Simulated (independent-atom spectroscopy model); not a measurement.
# Ion backscattering of Ho₅Rh₃

Material: Ho₅Rh₃, density 10.454 g/cm³ (from a cell in the Crystallography Open Database). Calculated for a thin film: kinematic factor at the mean atomic weight, Rutherford cross section in the laboratory frame with L'Ecuyer screening, area = atoms × cross section. Energy loss, isotope splitting and nuclear resonances are left out, resolution is ideal, and atoms about as light as the ion give no peak.

Conditions: 2 MeV ⁴He ions, scattering angle 165°.

| energy (keV) | assignment | relative intensity | kinematic factor | cross section (b/sr) |
| --- | --- | --- | --- | --- |
| 1716 | Rh | 27.2 | 0.8581 | 2.69 |
| 1818 | Ho | 100.0 | 0.9090 | 5.93 |
